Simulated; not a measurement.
ZrPbO$_{3}$:
```yaml
crystal:
  lattice:
    - [0.00000, 2.94714, -3.01196]
    - [0.00000, 2.94714, 3.01196]
    - [4.13377, 0.00000, 0.00000]
  atoms:
    - { symbol: Zr, position: [0.49279, 0.50721, 0.50000] }
    - { symbol: Pb, position: [0.05196, 0.94804, 0.00000] }
    - { symbol: O, position: [0.43790, 0.03056, 0.50000] }
    - { symbol: O, position: [0.96944, 0.56210, 0.50000] }
    - { symbol: O, position: [0.44092, 0.55908, 0.00000] }
```

Relaxed with r²SCAN.

Task: Give charges and volumes of the independent atoms from Bader basins, DFT-r²SCAN with PAW potentials.

Result: 

```
atom  Bader charge (e)  Bader volume (Å³)
----  ----------------  -----------------
Zr1              +2.66               10.1
Pb2              +1.38               21.7
O3               -1.35               14.1
O5               -1.34               13.5
```

Space group Amm2. The first step of the workflow began from a Materials Project structure, measured or hypothetical; the Crystallography Open Database files this formula in space group No. 38, but the cells were not matched. Whether it is the stable phase at ambient conditions was not checked. Symmetry was held in the r²SCAN relaxation; its stability against distortions is not shown here. The run is not spin-polarised. Scalar-relativistic: spin–orbit coupling is off unless named, which matters more the heavier the elements.

Potentials: the later of the program's two PAW sets.
